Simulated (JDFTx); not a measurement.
```yaml
surface: Ga2Cu(001), Cu outermost, slab composition Ga2Cu2
bulk: Ga2Cu, P4/mmm, lattice of mp-11359 (not re-optimised)
slab: 4 atoms in 4 planes, 1x1, 5.6 Å between the outermost planes
in-plane cell: 2.799 × 2.799 Å, 7.84 Å²
cell_height: 21.8 Å
sampling: 8×8×1 k mesh, Fermi smearing 0.01 Ha, no spin polarisation
```

Whether this polymorph is the ambient one wasn't checked.

Profiles through the double layer of this slab, charged, in SCCS (g09 parameters), water, 0.5 M KCl; PBE, GBRV ultrasoft potentials, plane waves to 20/100 Ha, a modified build of JDFTx. z is the height above the outermost atoms, φ the plane-averaged electrostatic potential energy of an electron (zero in the bulk liquid), ρ_b the bound charge of solvent and ions, s the cavity shape function (0 in the solid, 1 in the liquid).

```json
[
 {"z (Å)": "0.82", "n (e/Å³)": "0.1551", "s": "0.00", "φ (eV)": "-2.948", "ρ_b (10⁻³ e/Å³)": "0.00"},
 {"z (Å)": "1.27", "n (e/Å³)": "0.0440", "s": "0.00", "φ (eV)": "-0.981", "ρ_b (10⁻³ e/Å³)": "0.00"},
 {"z (Å)": "1.73", "n (e/Å³)": "0.0147", "s": "0.00", "φ (eV)": "-0.186", "ρ_b (10⁻³ e/Å³)": "0.02"},
 {"z (Å)": "2.18", "n (e/Å³)": "0.0050", "s": "0.01", "φ (eV)": "0.005", "ρ_b (10⁻³ e/Å³)": "0.66"},
 {"z (Å)": "2.64", "n (e/Å³)": "0.0017", "s": "0.38", "φ (eV)": "0.015", "ρ_b (10⁻³ e/Å³)": "1.56"},
 {"z (Å)": "3.09", "n (e/Å³)": "0.0006", "s": "1.00", "φ (eV)": "0.013", "ρ_b (10⁻³ e/Å³)": "0.68"},
 {"z (Å)": "3.54", "n (e/Å³)": "0.0002", "s": "1.00", "φ (eV)": "0.012", "ρ_b (10⁻³ e/Å³)": "0.24"},
 {"z (Å)": "4.00", "n (e/Å³)": "0.0001", "s": "1.00", "φ (eV)": "0.011", "ρ_b (10⁻³ e/Å³)": "0.09"},
 {"z (Å)": "4.45", "n (e/Å³)": "0.0000", "s": "1.00", "φ (eV)": "0.010", "ρ_b (10⁻³ e/Å³)": "0.03"},
 {"z (Å)": "4.91", "n (e/Å³)": "0.0000", "s": "1.00", "φ (eV)": "0.009", "ρ_b (10⁻³ e/Å³)": "0.01"},
 {"z (Å)": "5.36", "n (e/Å³)": "0.0000", "s": "1.00", "φ (eV)": "0.008", "ρ_b (10⁻³ e/Å³)": "0.01"},
 {"z (Å)": "5.82", "n (e/Å³)": "0.0000", "s": "1.00", "φ (eV)": "0.007", "ρ_b (10⁻³ e/Å³)": "0.00"},
 {"z (Å)": "6.27", "n (e/Å³)": "0.0000", "s": "1.00", "φ (eV)": "0.007", "ρ_b (10⁻³ e/Å³)": "0.00"},
 {"z (Å)": "6.72", "n (e/Å³)": "0.0000", "s": "1.00", "φ (eV)": "0.006", "ρ_b (10⁻³ e/Å³)": "0.00"},
 {"z (Å)": "7.18", "n (e/Å³)": "0.0000", "s": "1.00", "φ (eV)": "0.005", "ρ_b (10⁻³ e/Å³)": "0.00"},
 {"z (Å)": "7.63", "n (e/Å³)": "0.0000", "s": "1.00", "φ (eV)": "0.005", "ρ_b (10⁻³ e/Å³)": "0.00"}
]
```

Question: Is the electrode positively or negatively charged, and roughly by how much?

Answer: Negatively: σ = -2.4 μC/cm² per face. The liquid's bound charge is of the opposite sign overall, and far from the surface φ decays with the screening length (4.3 Å).
